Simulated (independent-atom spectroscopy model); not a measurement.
Calculated thin-foil intensities (RBEB ionisation, xraylib yields and rates) for an ideal detector. Only a fixed set of main lines is modelled (Kα, Kβ; from Sc Lℓ, Lη, Lα, Lβ1-4,6,15, Lγ1-3; from Gd Mα and Mβ, which are rough), and Siegbahn partners within 80 eV are merged at their weighted mean. Lines under 0.5 % are left out. Conditions: 60 keV beam, spectrum up to 40 keV.

Problem. Which composition gives this spectrum?

```
energy (keV)  relative intensity
       0.678                 8.8
       0.693                 2.3
       0.743                 5.4
       0.760                 1.4
       0.776               100.0
       0.791                28.6
       0.851                72.9
       0.866                 5.5
       0.868                20.0
       0.940                 3.9
       1.405                45.3
       1.449                15.5
       6.151                 1.2
       6.925                91.7
       6.944                28.6
       7.472                58.6
       7.649                12.4
       7.745                 2.3
       7.811                12.2
       7.939                 3.1
       8.189                 4.9
       8.265                 7.9
       9.088                 2.2
       9.412                 1.3
```

In this model the signal per atom, relative to the largest, is 0.736 for the peak at 0.776, 0.804 for the peak at 0.851, 1.00 for the peak at 1.405.

A. ErCo₃Ni₂
B. ErCoNi
C. Er₂Co₃Ni₂
D. Er₂Co₃Ni

Solution. A. Assignments: 0.678 Co Lℓ, 0.693 Co Lη, 0.743 Ni Lℓ, 0.760 Ni Lη, 0.776 Co Lα1,2, 0.791 Co Lβ1, 0.851 Ni Lα1,2, 0.866 Co Lβ3,4, 0.868 Ni Lβ1, 0.940 Ni Lβ3,4, 1.405 Er Mα1,2, 1.449 Er Mβ, 6.151 Er Lℓ, 6.925 Co Kα1,2, 6.944 Er Lα1,2, 7.472 Ni Kα1,2, 7.649 Co Kβ1,3, 7.745 Er Lβ4, 7.811 Er Lβ1, 7.939 Er Lβ3, 8.189 Er Lβ2,15, 8.265 Ni Kβ1,3, 9.088 Er Lγ1, 9.412 Er Lγ2,3. Intensity over signal per atom gives Co 100.0/0.736 ≈ 140, Ni 72.9/0.804 ≈ 91, Er 45.3/1.00 ≈ 45, in the ratio 3 : 2 : 1.
